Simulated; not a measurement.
Input file for the unnamed code:

Unnamed-code input:
```yaml
crystal:
  lattice:
    - [3.4832658226, 0.0, 0.0]
    - [-1.7416329113, 3.0165966905, 0.0]
    - [0.0, 0.0, 5.4834837337]
  atoms:
    - { symbol: In, position: [0.3333333333, 0.6666666667, 0.5101900873] }
    - { symbol: Zn, position: [0.6666666667, 0.3333333333, 0.9954903434] }
    - { symbol: O, position: [0.3333333333, 0.6666666667, 0.1127200393] }
    - { symbol: N, position: [0.6666666667, 0.3333333333, 0.6315895299] }
kpoints:
  mp_grid: { grid: [14, 14, 8] }
basis: { xc_grid: 2 }
hamiltonian:
  xc: pbe
  pseudopotentials: { paw: { folder: ./paw }, kind: paw }
scf:
  occupations: { method: gaussian, width: 0.05 }
relax:
  f_tol: 0.01
  max_steps: 60
  cell: { stress_tol: 0.015 }
output: { eigenvalues: true }
```

Output (shortened):

```
Relaxation: its limit of steps is 60 (relax.max_steps)
Pseudopotentials: kind: paw
Pseudopotential: In, paw, valence charge 13
Pseudopotential: Zn, paw, valence charge 12
Pseudopotential: O, paw, valence charge 6
Pseudopotential: N, paw, valence charge 5
Functional definition: PBE
Crystal: 4 atoms, lattice volume = 57.618 Å³
Basis set: ecut = 420 eV, 1105 PW (Γ), exchange–correlation on 48×48×80 points (8 copies of the dense FFT grid, shifted against one another)
Bands: 22, of which v1, the nominal top of the filled ones, is band 18 counted from 1 (17 counted from 0)
Symmetry: 6 space group operations
Space group: P3m1 (ITA 156), of the structure as read, at distance tolerance 3.9e-5 Å
k-points: 168 of 1568 (time reversal used)
Initial density: superposition of atomic densities (chi_scale 0.1, normalization cell, long waves kept (reshape's long-wave potential 0.13 eV rms))
Initial wavefunctions: pseudopotential atomic-orbital guess
Eigensolver: davidson
Functional: x = pbe(κ = 0.804, μ = 0.2195149727645171), c = pbe(β = 0.06672455060314922)
SCF iter   1: F=—  HF=-9870.278674 eV  |F-HF|=—  |Δ(HF+E_count)|=         —  Δρ=1.09e-1  dr2=8.56e0  ethr=3.10e-3  ⟨swp⟩=6.0  Hψ=17508  notcnv=0
all-band conjugate gradients solve this SCF's bands
preconditioner: auto → Resta (q_TF=auto, 2.523 Å⁻¹)
SCF iter   2: F=—  HF=-9868.870777 eV  |F-HF|=—  |Δ(HF+E_count)|=    1.41e0  Δρ=4.26e-2  dr2=2.06e0  ethr=3.10e-3  ⟨swp⟩=2.9  Hψ=8644  notcnv=0
SCF iter   3: F=—  HF=-9868.468101 eV  |F-HF|=—  |Δ(HF+E_count)|=   4.03e-1  Δρ=1.90e-2  dr2=2.96e-1  ethr=3.10e-3  ⟨swp⟩=2.1  Hψ=7551  notcnv=0
SCF iter   4: F=—  HF=-9868.377097 eV  |F-HF|=—  |Δ(HF+E_count)|=   9.10e-2  Δρ=8.95e-3  dr2=7.30e-2  ethr=8.23e-4  ⟨swp⟩=2.0  Hψ=7183  notcnv=0
SCF iter   5: F=—  HF=-9868.357432 eV  |F-HF|=—  |Δ(HF+E_count)|=   1.97e-2  Δρ=2.18e-3  dr2=6.45e-3  ethr=2.03e-4  ⟨swp⟩=2.7  Hψ=6632  notcnv=0
SCF iter   6: F=—  HF=-9868.356775 eV  |F-HF|=—  |Δ(HF+E_count)|=   6.57e-4  Δρ=8.27e-4  dr2=5.39e-4  ethr=1.79e-5  ⟨swp⟩=2.6  Hψ=7792  notcnv=0
SCF iter   7: F=—  HF=-9868.356905 eV  |F-HF|=—  |Δ(HF+E_count)|=   1.30e-4  Δρ=2.53e-4  dr2=3.62e-5  ethr=1.50e-6  ⟨swp⟩=2.4  Hψ=6044  notcnv=0
SCF iter   8: F=—  HF=-9868.356954 eV  |F-HF|=—  |Δ(HF+E_count)|=   4.89e-5  Δρ=1.03e-4  dr2=3.95e-6  ethr=1.00e-7  ⟨swp⟩=2.0  Hψ=6622  notcnv=0
SCF iter  10: F=-9868.356960 eV  HF=-9868.356960 eV  |F-HF|=3.27e-8  |Δ(HF+E_count)|=   5.86e-7  Δρ=9.72e-6  dr2=3.17e-8  ethr=2.78e-10  ⟨swp⟩=6.4  Hψ=18123  notcnv=0
SCF 1 converged in 10 iterations: F = -9868.356960 eV  dr2 = 3.17e-8
relax step   1: F+E_penalty+E_count = -9868.35695982 eV  Δ(F+E_penalty+E_count) = +0.000e0 eV  max|allowed force component| = 8.724e-3 eV/Å  Δτ_max = 0.0000 Å  P = -0.007 GPa  Ω = 57.618 Å³  (10 SCF iters, dr2 threshold 1.00e-7 eV, accepted)
density extrapolation: transplant  |δρ|_rms = 4.708e-2 e/Å³  SAD shift = 1.268e-3 e/Å³
Crystal: 4 atoms, lattice volume = 57.616 Å³
Initial density: handed on by an earlier stage of this run
Initial wavefunctions: those handed on with the density
iter 1 solved again at ethr=6.52e-9 eV; its pass at ethr=3.10e-3 eV (dr2=2.35e-6 eV) is discarded
SCF iter   1: F=—  HF=-9868.356935 eV  |F-HF|=—  |Δ(HF+E_count)|=         —  Δρ=7.77e-5  dr2=2.51e-6  ethr=6.52e-9  ⟨swp⟩=2.5  Hψ=19978  notcnv=0
preconditioner: auto → Resta (q_TF=auto, 2.523 Å⁻¹)
SCF iter   2: F=—  HF=-9868.356969 eV  |F-HF|=—  |Δ(HF+E_count)|=   3.43e-5  Δρ=3.21e-5  dr2=4.16e-7  ethr=6.52e-9  ⟨swp⟩=2.0  Hψ=6363  notcnv=0
SCF iter   3: F=—  HF=-9868.356969 eV  |F-HF|=—  |Δ(HF+E_count)|=   8.66e-8  Δρ=1.19e-5  dr2=8.12e-8  ethr=1.16e-9  ⟨swp⟩=2.3  Hψ=5555  notcnv=0
SCF iter   4: F=—  HF=-9868.356969 eV  |F-HF|=—  |Δ(HF+E_count)|=   5.29e-9  Δρ=4.63e-6  dr2=2.70e-8  ethr=2.25e-10  ⟨swp⟩=2.5  Hψ=5911  notcnv=0
SCF iter   5: F=—  HF=-9868.356969 eV  |F-HF|=—  |Δ(HF+E_count)|=   2.26e-9  Δρ=4.18e-6  dr2=9.19e-9  ethr=7.50e-11  ⟨swp⟩=2.9  Hψ=6662  notcnv=0
SCF iter   6: F=-9868.356969 eV  HF=-9868.356969 eV  |F-HF|=5.82e-11  |Δ(HF+E_count)|=   1.93e-9  Δρ=8.55e-7  dr2=6.24e-10  ethr=4.41e-12  ⟨swp⟩=3.1  Hψ=15180  notcnv=0
SCF 2 converged in 6 iterations: F = -9868.356969 eV  dr2 = 6.24e-10
relax step   2: F+E_penalty+E_count = -9868.35696914 eV  Δ(F+E_penalty+E_count) = -9.319e-6 eV  max|allowed force component| = 1.387e-3 eV/Å  Δτ_max = 0.0006 Å  P = +0.001 GPa  Ω = 57.616 Å³  energy of the carried Pulay correction = +3.987e-6 eV  (6 SCF iters, dr2 threshold 1.59e-9 eV, accepted)
Crystal: 4 atoms, lattice volume = 57.616 Å³
Initial wavefunctions: pseudopotential atomic-orbital guess (no wavefunctions were taken with the density)
iter 1 solved again at ethr=5.39e-7 eV; its pass at ethr=3.10e-3 eV (dr2=1.94e-4 eV) is discarded
SCF iter   1: F=—  HF=-9868.356924 eV  |F-HF|=—  |Δ(HF+E_count)|=         —  Δρ=3.29e-6  dr2=2.24e-9  ethr=5.39e-7  ⟨swp⟩=3.0  Hψ=27936  notcnv=0
preconditioner: auto → Resta (q_TF=auto, 2.523 Å⁻¹)
SCF iter   2: F=—  HF=-9868.356960 eV  |F-HF|=—  |Δ(HF+E_count)|=   3.55e-5  Δρ=1.75e-6  dr2=9.18e-10  ethr=6.23e-12  ⟨swp⟩=3.5  Hψ=9880  notcnv=0
SCF iter   3: F=—  HF=-9868.356960 eV  |F-HF|=—  |Δ(HF+E_count)|=  1.56e-10  Δρ=1.02e-6  dr2=3.75e-10  ethr=2.55e-12  ⟨swp⟩=1.9  Hψ=4062  notcnv=0
SCF iter   4: F=—  HF=-9868.356960 eV  |F-HF|=—  |Δ(HF+E_count)|=  1.73e-10  Δρ=5.24e-7  dr2=1.37e-10  ethr=1.04e-12  ⟨swp⟩=2.7  Hψ=6216  notcnv=0
SCF iter   5: F=—  HF=-9868.356960 eV  |F-HF|=—  |Δ(HF+E_count)|=  1.64e-11  Δρ=1.48e-7  dr2=1.83e-11  ethr=1.00e-12  ⟨swp⟩=2.0  Hψ=4011  notcnv=0
SCF iter   6: F=—  HF=-9868.356960 eV  |F-HF|=—  |Δ(HF+E_count)|=    0.00e0  Δρ=1.19e-7  dr2=5.77e-12  ethr=1.00e-12  ⟨swp⟩=1.0  Hψ=3696  notcnv=0
SCF iter   7: F=-9868.356960 eV  HF=-9868.356960 eV  |F-HF|=1.82e-12  |Δ(HF+E_count)|=  1.82e-12  Δρ=5.05e-8  dr2=6.25e-13  ethr=1.00e-12  ⟨swp⟩=5.0  Hψ=15357  notcnv=0
SCF 3 converged in 7 iterations: F = -9868.356960 eV  dr2 = 6.25e-13
relax step   3: F+E_penalty+E_count = -9868.35695990 eV  Δ(F+E_penalty+E_count) = +9.242e-6 eV  max|allowed force component| = 1.365e-3 eV/Å  Δτ_max = 0.0000 Å  P = +0.001 GPa  Ω = 57.616 Å³  stress off target by 7.45e-3 GPa  SCF on the basis re-selected at this cell (its energy is not comparable with the rows above)  (7 SCF iters)
basis re-selected at this cell: Δ(F+E_penalty+E_count) = +9.242e-6 eV, ΔP =  0.000 GPa vs the last step
the relaxation is at rest under the 6 symmetry operations that the run kept from its start: a minimum is not shown …
SCF converged after 7 iterations
Free energy (F): -9868.356960 eV
Harris-Foulkes:  -9868.356960 eV  (|F-HF|=1.82e-12)
Internal energy: -9868.356884 eV  (E = F + TS)
E sigma→0 (E₀):  -9868.356922 eV
Entropy (-TS):   -0.000076 eV (-0.019 meV/atom)
Fermi energy:    8.014048 eV
--- Per-component energies (eV) ---
  E_band       = 12.064154
  E_kinetic    = 659.584301
  E_local      = -3503.310809  (includes V_loc(G=0)·N_el)
  E_nonlocal   = 1240.223167
  E_hartree    = 1342.995188
  E_xc         = -349.571123
  E_vxc        = -303.562909  (∫ρ·V_xc dr)
  E_paw        = -6401.943315  (= ΣΔE_a)
  E_vpaw       = -766.861488  (= ΣTr[D̂ρ^β])
  E_aug_tail   = 0.001498  (compensation charges beyond the density's cutoff)
  E_ewald      = -2856.335790
  E_smearing   = -0.000076  (= −TS)
  E_closure    = 0.000000  (closes the sum)
  Σ components = -9868.356960   (vs F -9868.356960, Δ=0.00e0)
  [band-id]    e_kinetic+e_local+e_nonlocal+2·e_hartree+e_vxc+e_vpaw+e_augmentation_tail = 12.064135   (vs E_band 12.064154, Δ=-1.89e-5)
--- Forces (eV/Å), atoms counted from 1 ---
  atom   1  In     0.00000000     0.00000000     0.00136556
  atom   2  Zn     0.00000000     0.00000000    -0.00067927
  atom   3  O      0.00000000     0.00000000    -0.00087214
  atom   4  N      0.00000000     0.00000000     0.00018630
  max |Σ_I F_I| component: 4.43e-7 eV/Å
--- Stress (GPa, compression-positive) ---
        0.004666       0.000000       0.000000
        0.000000       0.004666       0.000000
        0.000000       0.000000      -0.007451
  P = ⅓ Tr σ = 0.0006 GPa (0.006 kbar)
  The stress holds the Pulay correction. Without it, at fixed plane waves, as pw.x and ABINIT print it: P = -0.2821 GPa
  The stress includes an estimate of the error left by incomplete SCF convergence (largest component  0.0000 GPa; it does not cover the PAW one-centre terms).
--- Band table (eV; the first three rows and the last of 168) ---
  k-point 0: bands = ["-9.6711", "-6.5702", "-5.2332", "-5.2332", "-4.8855", "-4.8855", "-4.2664", "2.2176", "2.2176", "2.3871", "2.7744", "2.8626", "2.8626", "6.5630", "6.5630", "7.5615", "7.9060", "7.9865", "7.9865", "11.4189", "15.2486", "18.0468"]
  k-point 1: bands = ["-9.6648", "-6.5642", "-5.2332", "-5.2332", "-4.8857", "-4.8857", "-4.3042", "2.2097", "2.2181", "2.2181", "2.8620", "2.8620", "3.0747", "6.5793", "6.5793", "6.9997", "7.9707", "7.9707", "8.4872", "11.3889", "15.2350", "18.0421"]
  k-point 2: bands = ["-9.6496", "-6.5490", "-5.2334", "-5.2334", "-4.8863", "-4.8863", "-4.3949", "2.0178", "2.2191", "2.2191", "2.8603", "2.8603", "3.6137", "6.3143", "6.6204", "6.6204", "7.9306", "7.9306", "9.2117", "11.2757", "15.2331", "18.0405"]
  k-point 167: bands = ["-9.3154", "-6.6454", "-5.0869", "-4.9827", "-4.8983", "-4.8621", "-2.8560", "2.0194", "2.3268", "2.6203", "2.8395", "3.0523", "3.4017", "3.6069", "4.7326", "5.0976", "6.1457", "7.0743", "12.9780", "14.1372", "14.7090", "14.8128"]
  band table: 22 of 22 bands, residual norms ≤ 1.0e-3 eV
--- Relaxed structure (2 steps of the walk, 2 accepted, 1 SCFs on fresh bases) ---
  F+E_penalty+E_count = -9868.35695990 eV   max|allowed force component| = 1.365e-3 eV/Å   (the final SCF, on the basis selected at the relaxed cell)
to start a new deck from the relaxed geometry:
  cell:  # Å, volume = 57.6160 Å³
    - [3.483532606548682, 0.0, 0.0]
    - [-1.741766303274341, 3.01682773218258, 0.0]
    - [0.0, 0.0, 5.482429309147475]
  atoms:
    - { symbol: In, position: [0.3333333333333334, 0.6666666666666669, 0.5103010392620287] }
    - { symbol: Zn, position: [0.6666666666666667, 0.33333333333333337, 0.9954575456661782] }
    - { symbol: O, position: [0.3333333333333334, 0.6666666666666669, 0.1127089843748934] }
    - { symbol: N, position: [0.6666666666666667, 0.33333333333333337, 0.6315224305968996] }
```

Cost: about 70 core-seconds (a rough figure) on shared cores.

The start of the workflow was typed in or built on a structure type; neither database checked (COD, Materials Project) lists it. Its standing as an ambient phase is unchecked. Symmetry was held in the PBE relaxation; whether a distortion lowers the energy is not shown. Scalar-relativistic: spin–orbit coupling is off unless named, which matters more the heavier the elements.

Potentials: the earlier of the program's two PAW sets.

The unnamed code is a plane-wave DFT program.
